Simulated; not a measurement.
Nb$_{2}$O$_{5}$:
```cif
data_Nb8O20
_chemical_formula_sum 'Nb8 O20'
_space_group_name_H-M_alt 'C2/c'
_space_group_IT_number 15
_space_group_name_Hall '-C 2yc'
_cell_length_a 12.79448
_cell_length_b 4.89306
_cell_length_c 5.57833
_cell_angle_alpha 90.000
_cell_angle_beta 104.556
_cell_angle_gamma 90.000
loop_
_atom_site_label
_atom_site_type_symbol
_atom_site_symmetry_multiplicity
_atom_site_Wyckoff_symbol
_atom_site_fract_x
_atom_site_fract_y
_atom_site_fract_z
_atom_site_occupancy
Nb1 Nb 8 f 0.35971 0.25773 0.24902 1
O1 O 8 f 0.20547 0.06999 0.12800 1
O2 O 4 e 0.00000 0.10572 0.75000 1
O3 O 8 f 0.39012 0.05470 0.52670 1
```
(The calculation used a cell of 14 atoms; values per cell refer to that cell.)

Relaxed at zero pressure with r²SCAN (plane waves, PAW).

### Question
The volume is lowered by 6 % and shape and atoms relax at that volume. What pressure results, and how do the axes share the change?

### Answer
7.6 GPa; a -1.1 %, b -1.8 %, c -2.1 %; the energy rises by 16 meV/atom.

### Question
The gap sampled on the k-mesh is 3.07 eV before. And after?

### Answer
3.24 eV.

### Question
Give the new structure.

### Answer

Space group C2/c (No. 15); a = 12.6480 Å, b = 4.8069 Å, c = 5.4595 Å, α = γ = 90.00°, β = 106.81°

| atom | site | symmetry | x | y | z |
|---|---|---|---|---|---|
| Nb | 8f | 1 | 0.3624 | 0.2608 | 0.2601 |
| O | 8f | 1 | 0.2066 | 0.0766 | 0.1278 |
| O | 4e | 2 | 0.0000 | 0.0853 | 0.7500 |
| O | 8f | 1 | 0.1047 | 0.4390 | 0.4492 |

The phase is kept; no other phase was compared at this pressure.

The workflow started from a Materials Project entry (that database holds measured and hypothetical structures alike); the Crystallography Open Database files this formula in space group No. 15, but the cells were not matched. Its standing as an ambient phase is unchecked. The cell was relaxed with r²SCAN under the symmetry of its start; whether a distortion lowers the energy is not shown. No spin polarisation was allowed. Scalar-relativistic: spin–orbit coupling is off unless named, which matters more the heavier the elements.

Potentials: the later of the program's two PAW sets.
